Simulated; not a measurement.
A scan (energy against volume; even scaling of the relaxed cell, symmetry kept) gave these values. Computed with PBE (plane waves to 420 eV, PAW, scalar-relativistic).

- Bulk modulus at fixed cell shape B₀ (third-order Birch-Murnaghan fit): 143 GPa
- Pressure derivative B₀′ (fit): 4.3
- Equilibrium volume of the fit: 14.18 Å³/atom

Question: Of these crystals, all scanned alike, which one is it?
A) TiSi₂ (C54 type, space group Fddd)
B) ZnCu₂GeS₄ (kesterite type, space group I-4)
C) Sc (hcp, Mg type)

Answer: A, TiSi₂ (C54 type, space group Fddd). The others have, for the bulk modulus at fixed cell shape: Sc 54.3 GPa, ZnCu2GeS4 72.8 GPa

All were relaxed with their symmetry unable to fall. Sc is run without spin polarisation. TiSi2 is run without spin polarisation. ZnCu2GeS4 is run without spin polarisation. ZnCu2GeS4 was placed on the kesterite prototype and relaxed; its other possible structures aren't compared here. With the shape held, the modulus is that of even scaling; a crystal free to change shape is softer.

(Under strain, the slope of the energy per volume gives the stress and its curvature an elastic modulus.)
